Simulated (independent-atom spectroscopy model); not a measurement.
# X-ray reflectivity of Be / CoSi₂ / InSb / SiC

Simulated: specular X-ray reflectivity by Parratt recursion with Névot-Croce roughness and Henke factors; no beam divergence or background; θ is the grazing angle of incidence, not 2θ. Photon energy 17479.3 eV; layers from the top.

| layer | density (g/cm³) | thickness (nm) | roughness of its top (nm) |
| --- | --- | --- | --- |
| Be | 1.82 | 15.3 | 0.36 |
| CoSi₂ | 4.94 | 2.66 | 0.35 |
| InSb | 5.11 | 34.8 | 0.86 |
| SiC | 3.21 | substrate | 0.44 |

(θ (°), log₁₀ R): (0.060, 0.00), (0.070, 0.00), (0.080, 0.00), (0.090, 0.00), (0.100, -0.01), (0.110, -0.02), (0.120, -0.05), (0.130, -0.09), (0.140, -0.25), (0.150, -0.91), (0.160, -0.74), (0.170, -1.23), (0.180, -1.40), (0.190, -1.37), (0.200, -1.81), (0.210, -2.66), (0.220, -2.53), (0.230, -2.19), (0.240, -2.07), (0.250, -2.24), (0.260, -2.39), (0.270, -2.13), (0.280, -2.04), (0.290, -2.23), (0.300, -2.60), (0.310, -2.66), (0.320, -2.63), (0.330, -2.83), (0.340, -3.23), (0.350, -3.66), (0.360, -3.57), (0.370, -3.05), (0.380, -2.81), (0.390, -2.84), (0.400, -3.05), (0.410, -3.10), (0.420, -2.96), (0.430, -3.01), (0.440, -3.33), (0.450, -3.88), (0.460, -4.09), (0.470, -3.95), (0.480, -3.77), (0.490, -3.64), (0.500, -3.71), (0.510, -3.83), (0.520, -3.62), (0.530, -3.42), (0.540, -3.45), (0.550, -3.71), (0.560, -3.98), (0.570, -3.93), (0.580, -3.95), (0.590, -4.22), (0.600, -4.65), (0.610, -5.03), (0.620, -4.90), (0.630, -4.30), (0.640, -3.99), (0.650, -3.97)

The reflectivity stays below one half from 0.15° on. Away from its ends the grid shows 11 minima deeper than 0.02 in log₁₀ R, and log₁₀ R is -4.0 at 0.65°. Above the critical angle this step would barely resolve the fastest fringes.
